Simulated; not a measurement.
Ti₂AlC in space group P6_3/mmc (No. 194; Ti on 4f, Al on 2d, C on 2a) at seven volumes, the unnamed program at the PBEsol level (PAW), shape and atoms relaxed at each. One row is withheld.

```
V (Å³/atom)  P (GPa)
-----------  -------
12.391         16.76
12.800         10.28
13.208          4.74
13.617          0.00
14.025         -4.04
14.434         -7.48
14.842             ?
```

Task: Fit the shown pressures and predict the withheld one.

Result: Third-order Birch–Murnaghan: P = (3/2)B₀(x^(7/2) − x^(5/2))[1 + (3/4)(B′ − 4)(x − 1)] with x = (V₀/V)^(2/3). Least squares on the six rows gives V₀ = 13.618 Å³/atom, B₀ = 145.4 GPa, B′ = 4.23. At V = 14.842, x = 0.9442 and P = -10.44 GPa. The run itself gave -10.40 GPa.

The first step of the workflow began from a Materials Project structure, measured or hypothetical; the Crystallography Open Database copy checked does not list it. Whether it is the stable phase at ambient conditions was not checked. The cell was relaxed with PBEsol under the symmetry of its start; whether a distortion lowers the energy is not shown. No spin polarisation was allowed.

Potentials: the later of the program's two PAW sets.
